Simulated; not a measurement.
ZnNi:
```yaml
crystal:
  lattice:
    - [2.89106, 0.00000, 0.00000]
    - [0.00000, 2.89106, 0.00000]
    - [0.00000, 0.00000, 2.89106]
  atoms:
    - { symbol: Ni, position: [0.00000, 0.00000, 0.00000] }
    - { symbol: Zn, position: [0.50000, 0.50000, 0.50000] }
```

Relaxed with PBE. Special points in fractions of this cell's reciprocal vectors: Γ (0.000, 0.000, 0.000); X (0.000, 0.500, 0.000); M (0.500, 0.500, 0.000); R (0.500, 0.500, 0.500).

### Question
List the band energies nearest the Fermi level at these points for the unnamed program at the PBE level (PAW).

### Answer
In eV from the Fermi level; about four levels below and three above (degenerate sets whole), none deeper than 8.9 eV; points with the same levels are listed once.

```json
[
 {"k": "Γ", "below": "-2.17 -2.17 -0.93 -0.93 -0.93", "above": "7.13 7.13 7.13"},
 {"k": "X", "below": "-1.70 -1.70 -1.01 -0.16", "above": "12.98 12.98 13.80 13.80"},
 {"k": "M", "below": "-1.41 -1.41 -1.17 -1.17 -0.62", "above": "3.39 3.71 14.94"},
 {"k": "R", "below": "-3.21 -3.21 -3.21 -0.59 -0.59", "above": "4.67 5.32 5.32 5.32"}
]
```

Space group Pm-3m (CsCl type). The workflow started from an entry of the Crystallography Open Database (COD), which files this formula under 3 space groups. Its standing as an ambient phase is unchecked. Symmetry was held in the PBE relaxation; its stability against distortions is not shown here. The workflow began spin-polarised and lost its moments. The cell computed holds one magnetic atom, so no antiferromagnetic order was within reach.

Potentials: the later of the program's two PAW sets.
